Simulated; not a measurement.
A run. Input:

Input:
```yaml
crystal:
  lattice:
    - [4.079783616, 0.0, 0.0]
    - [-2.039891808, 3.5331962534, 0.0]
    - [0.0, 0.0, 4.0774280245]
  atoms:
    - { symbol: Y, position: [0.0, 0.0, 0.0] }
    - { symbol: Zn, position: [0.3333333333, 0.6666666667, 0.5] }
    - { symbol: Si, position: [0.6666666667, 0.3333333333, 0.5] }
kpoints:
  mp_grid: { grid: [12, 12, 10] }
hamiltonian:
  xc: r2scan
  pseudopotentials: { kind: paw }
scf:
  occupations: { method: gaussian, width: 0.05 }
relax:
  f_tol: 0.01
  max_steps: 60
  cell: { stress_tol: 0.015 }
output: { eigenvalues: true }
```

Output (shortened):

```
Pseudopotential: Y, paw, valence charge 11
Pseudopotential: Zn, paw, valence charge 12
Pseudopotential: Si, paw, valence charge 4
Functional definition: r2SCAN
Crystal: 3 atoms, lattice volume = 58.775 Å³
Basis set: ecut = 500 eV, 1509 PW (Γ), exchange–correlation on 120×120×120 points (64 copies of the dense FFT grid, shifted against one another)
Bands: 18, of which v1, the nominal top of the filled ones, is band 14 counted from 1 (13 counted from 0)
Symmetry: 12 space group operations
Space group: P-6m2 (ITA 187), of the structure as read, at distance tolerance 3.9e-5 Å
k-points: 114 of 1440 (time reversal used)
SCF iter   1: F=—  HF=-7826.638771 eV  |F-HF|=—  |Δ(HF+E_count)|=         —  Δρ=1.31e-2  dr2=1.14e-1  dr2_τ=1.14e-2  ethr=1.77e-3  ⟨swp⟩=5.6  Hψ=10725  notcnv=0
preconditioner: auto → Kerker (q_TF=auto, 2.397 Å⁻¹)
SCF iter   2: F=—  HF=-7826.660697 eV  |F-HF|=—  |Δ(HF+E_count)|=   2.19e-2  Δρ=5.15e-3  dr2=2.50e-2  dr2_τ=4.82e-4  ethr=4.20e-4  ⟨swp⟩=2.0  Hψ=4475  notcnv=0  defer=45
SCF iter   3: F=—  HF=-7826.654876 eV  |F-HF|=—  |Δ(HF+E_count)|=   5.82e-3  Δρ=3.76e-3  dr2=1.74e-2  dr2_τ=1.38e-4  ethr=9.26e-5  ⟨swp⟩=2.0  Hψ=3474  notcnv=0  defer=45
SCF iter   4: F=—  HF=-7826.651792 eV  |F-HF|=—  |Δ(HF+E_count)|=   3.08e-3  Δρ=1.31e-3  dr2=5.80e-4  dr2_τ=2.17e-5  ethr=6.43e-5  ⟨swp⟩=2.4  Hψ=3632  notcnv=0  defer=45
SCF iter   5: F=—  HF=-7826.652138 eV  |F-HF|=—  |Δ(HF+E_count)|=   3.45e-4  Δρ=3.84e-4  dr2=1.66e-4  dr2_τ=1.54e-6  ethr=2.15e-6  ⟨swp⟩=2.2  Hψ=4151  notcnv=0  defer=45
SCF iter   6: F=—  HF=-7826.652169 eV  |F-HF|=—  |Δ(HF+E_count)|=   3.13e-5  Δρ=1.26e-4  dr2=1.02e-5  dr2_τ=1.01e-7  ethr=6.14e-7  ⟨swp⟩=2.2  Hψ=3138  notcnv=0  defer=45
SCF iter   7: F=—  HF=-7826.652179 eV  |F-HF|=—  |Δ(HF+E_count)|=   1.03e-5  Δρ=3.20e-5  dr2=1.01e-6  dr2_τ=2.16e-8  ethr=3.76e-8  ⟨swp⟩=2.0  Hψ=3113  notcnv=0  defer=45
SCF iter   8: F=—  HF=-7826.652180 eV  |F-HF|=—  |Δ(HF+E_count)|=   7.58e-7  Δρ=1.37e-5  dr2=1.11e-7  dr2_τ=9.38e-10  ethr=3.73e-9  ⟨swp⟩=2.0  Hψ=3408  notcnv=0  defer=45
SCF iter   9: F=-7826.652180 eV  HF=-7826.652180 eV  |F-HF|=1.11e-9  |Δ(HF+E_count)|=   2.51e-8  Δρ=2.37e-6  dr2=5.17e-9  dr2_τ=1.61e-10  ethr=3.70e-10  ⟨swp⟩=6.1  Hψ=7774  notcnv=0
SCF 1 converged in 9 iterations: F = -7826.652180 eV  dr2 = 5.17e-9
relax step   1: F+E_penalty+E_count = -7826.65218007 eV  Δ(F+E_penalty+E_count) = +0.000e0 eV  max|allowed force component| = 1.480e-16 eV/Å  Δτ_max = 0.0000 Å  P = +0.011 GPa  Ω = 58.775 Å³  (9 SCF iters, dr2 threshold 1.00e-7 eV, accepted)
Crystal: 3 atoms, lattice volume = 58.780 Å³
iter 1 solved again at ethr=3.39e-10 eV; its pass at ethr=3.10e-3 eV (dr2=9.16e-8 eV) is discarded
SCF iter   1: F=—  HF=-7826.652179 eV  |F-HF|=—  |Δ(HF+E_count)|=         —  Δρ=1.40e-5  dr2=6.74e-8  dr2_τ=9.46e-8  ethr=3.39e-10  ⟨swp⟩=2.0  Hψ=11963  notcnv=0
preconditioner: auto → Kerker (q_TF=auto, 2.397 Å⁻¹)
SCF iter   2: F=—  HF=-7826.652179 eV  |F-HF|=—  |Δ(HF+E_count)|=   2.11e-7  Δρ=3.52e-6  dr2=8.99e-9  dr2_τ=3.22e-10  ethr=2.50e-10  ⟨swp⟩=2.0  Hψ=3589  notcnv=0
SCF iter   3: F=—  HF=-7826.652179 eV  |F-HF|=—  |Δ(HF+E_count)|=   2.21e-9  Δρ=3.66e-6  dr2=7.30e-9  dr2_τ=7.55e-11  ethr=3.33e-11  ⟨swp⟩=2.0  Hψ=2838  notcnv=0
SCF iter   4: F=—  HF=-7826.652179 eV  |F-HF|=—  |Δ(HF+E_count)|=   1.04e-9  Δρ=1.16e-6  dr2=8.67e-10  dr2_τ=1.74e-11  ethr=2.70e-11  ⟨swp⟩=2.0  Hψ=3128  notcnv=0
SCF iter   5: F=-7826.652179 eV  HF=-7826.652179 eV  |F-HF|=3.55e-11  |Δ(HF+E_count)|=  4.26e-10  Δρ=5.33e-7  dr2=2.74e-10  dr2_τ=4.00e-12  ethr=2.43e-12  ⟨swp⟩=4.0  Hψ=6666  notcnv=0
SCF 2 converged in 5 iterations: F = -7826.652179 eV  dr2 = 2.74e-10
relax step   2: F+E_penalty+E_count = -7826.65217945 eV  Δ(F+E_penalty+E_count) = +6.164e-7 eV  max|allowed force component| = 1.449e-16 eV/Å  Δτ_max = 0.0000 Å  P = +0.001 GPa  Ω = 58.780 Å³  energy of the carried Pulay correction = -9.705e-7 eV  (5 SCF …
Crystal: 3 atoms, lattice volume = 58.780 Å³
iter 1 solved again at ethr=4.10e-8 eV; its pass at ethr=3.10e-3 eV (dr2=1.11e-5 eV) is discarded
SCF iter   1: F=—  HF=-7826.652175 eV  |F-HF|=—  |Δ(HF+E_count)|=         —  Δρ=3.07e-5  dr2=1.00e-8  dr2_τ=2.24e-11  ethr=4.10e-8  ⟨swp⟩=3.0  Hψ=16926  notcnv=0
preconditioner: auto → Kerker (q_TF=auto, 2.397 Å⁻¹)
SCF iter   2: F=—  HF=-7826.652179 eV  |F-HF|=—  |Δ(HF+E_count)|=   4.06e-6  Δρ=1.55e-5  dr2=2.55e-9  dr2_τ=2.49e-8  ethr=3.71e-11  ⟨swp⟩=2.0  Hψ=3568  notcnv=0
SCF iter   3: F=—  HF=-7826.652180 eV  |F-HF|=—  |Δ(HF+E_count)|=   1.47e-6  Δρ=3.66e-7  dr2=8.55e-11  dr2_τ=4.37e-12  ethr=9.46e-12  ⟨swp⟩=2.0  Hψ=3596  notcnv=0
SCF iter   4: F=—  HF=-7826.652180 eV  |F-HF|=—  |Δ(HF+E_count)|=  1.76e-10  Δρ=2.60e-7  dr2=4.09e-11  dr2_τ=7.23e-13  ethr=1.00e-12  ⟨swp⟩=2.0  Hψ=2727  notcnv=0
SCF iter   5: F=—  HF=-7826.652180 eV  |F-HF|=—  |Δ(HF+E_count)|=  3.64e-11  Δρ=1.49e-7  dr2=9.81e-12  dr2_τ=6.73e-13  ethr=1.00e-12  ⟨swp⟩=2.0  Hψ=3069  notcnv=0
SCF iter   6: F=-7826.652180 eV  HF=-7826.652180 eV  |F-HF|=3.64e-12  |Δ(HF+E_count)|=  2.00e-11  Δρ=8.04e-8  dr2=1.88e-12  dr2_τ=1.54e-13  ethr=1.00e-12  ⟨swp⟩=5.0  Hψ=8218  notcnv=0
SCF 3 converged in 6 iterations: F = -7826.652180 eV  dr2 = 1.88e-12
relax step   3: F+E_penalty+E_count = -7826.65218032 eV  Δ(F+E_penalty+E_count) = -8.706e-7 eV  max|allowed force component| = 1.326e-16 eV/Å  Δτ_max = 0.0000 Å  P = +0.002 GPa  Ω = 58.780 Å³  stress off target by 2.54e-3 GPa  SCF on the basis re-selected at …
basis re-selected at this cell: Δ(F+E_penalty+E_count) = -8.706e-7 eV, ΔP = +0.000 GPa vs the last step
the relaxation is at rest under the 12 symmetry operations that the run kept from its start: a minimum is not shown …
SCF converged after 6 iterations
Free energy (F): -7826.652180 eV
Harris-Foulkes:  -7826.652180 eV  (|F-HF|=3.64e-12)
Internal energy: -7826.650796 eV  (E = F + TS)
E sigma→0 (E₀):  -7826.651488 eV
Entropy (-TS):   -0.001384 eV (-0.461 meV/atom)
Fermi energy:    10.427618 eV
--- Per-component energies (eV) ---
  E_band       = -60.617738
  E_kinetic    = 477.121276
  E_local      = -2391.838072  (includes V_loc(G=0)·N_el)
  E_nonlocal   = 683.327569
  E_hartree    = 965.817483
  E_xc         = -346.766899
  E_vxc        = -330.314950  (∫ρ·V_xc dr)
  E_paw        = -5202.708668  (= ΣΔE_a)
  E_vpaw       = -448.017687  (= ΣTr[D̂ρ^β])
  E_aug_tail   = -0.000056  (compensation charges beyond the density's cutoff)
  E_vtau       = 17.469165  (kinetic-family band-sum trace: ∫τ·v_τ [+ j·A + Jᵃ·Aᵃ] dr)
  E_ewald      = -2011.190422
  E_core_change = -0.413005  (= ΣΔE_core)
  E_smearing   = -0.001384  (= −TS)
  E_closure    = 0.000000  (closes the sum)
  Σ components = -7826.652180   (vs F -7826.652180, Δ=0.00e0)
  [band-id]    e_kinetic+e_local+e_nonlocal+2·e_hartree+e_vxc+e_vpaw+e_augmentation_tail+e_vtau = -60.617791   (vs E_band -60.617738, Δ=-5.23e-5)
--- Forces (eV/Å), atoms counted from 1 ---
  atom   1  Y      0.00000000     0.00000000     0.00000000
  atom   2  Zn     0.00000000     0.00000000     0.00000000
  atom   3  Si     0.00000000     0.00000000     0.00000000
  max |Σ_I F_I| component: 6.48e-17 eV/Å
--- Stress (GPa, compression-positive) ---
        0.002543       0.000000       0.000000
        0.000000       0.002543       0.000000
        0.000000       0.000000      -0.000532
  P = ⅓ Tr σ = 0.0015 GPa (0.015 kbar)
--- Band table (eV; the first three rows and the last of 114) ---
  k-point 0: bands = ["-33.6713", "-13.0419", "-12.9256", "-12.9256", "-0.2602", "2.4303", "2.4303", "2.7837", "2.7837", "2.7852", "9.4831", "9.4831", "9.7119", "10.2660", "12.5492", "13.7617", "13.7617", "14.2249"]
  k-point 1: bands = ["-33.6708", "-13.0542", "-12.9245", "-12.9245", "-0.1832", "2.4274", "2.4274", "2.7814", "2.7814", "2.8044", "8.8283", "9.5652", "9.5652", "11.0117", "12.6683", "13.0126", "13.0126", "15.0776"]
  k-point 2: bands = ["-33.6696", "-13.0861", "-12.9218", "-12.9218", "0.0290", "2.4199", "2.4199", "2.7751", "2.7751", "2.8634", "7.6872", "9.8060", "9.8060", "11.8666", "12.2690", "12.2690", "12.9821", "14.5492"]
  k-point 113: bands = ["-33.6565", "-13.1207", "-13.0133", "-13.0092", "1.6483", "2.6105", "2.6978", "2.6990", "2.7165", "3.7023", "4.6774", "7.2412", "8.3119", "9.5285", "13.8230", "14.8464", "14.9441", "15.2487"]
--- Relaxed structure (2 steps of the walk, 2 accepted, 1 SCFs on fresh bases) ---
  F+E_penalty+E_count = -7826.65218032 eV   max|allowed force component| = 1.326e-16 eV/Å   (the final SCF, on the basis selected at the relaxed cell)
  cell:  # Å, volume = 58.7802 Å³
    - [4.0799920034591555, 0.0, 0.0]
    - [-2.0399960017295777, 3.5333767222329957, 0.0]
    - [0.0, 0.0, 4.077382552709374]
  atoms:
    - { symbol: Y, position: [0.0, 0.0, 0.0] }
    - { symbol: Zn, position: [0.3333333333333333, 0.6666666666666666, 0.5] }
    - { symbol: Si, position: [0.6666666666666666, 0.3333333333333333, 0.5] }
```

Cost: very roughly 100 core-seconds on shared cores.

The first step of the workflow began from a Materials Project structure, measured or hypothetical; the Crystallography Open Database copy checked does not list it. With Zn and Si taken as one species the cell has the higher symmetry P6/mmm, so it may be an ordered model of a mixed-site phase. Whether it is the stable phase at ambient conditions was not checked. Symmetry was held in the r²SCAN relaxation; its stability against distortions is not shown here. The run is not spin-polarised. Scalar-relativistic: spin–orbit coupling is off unless named, which matters more the heavier the elements.

Potentials: the later of the program's two PAW sets.

The program is a plane-wave DFT code.
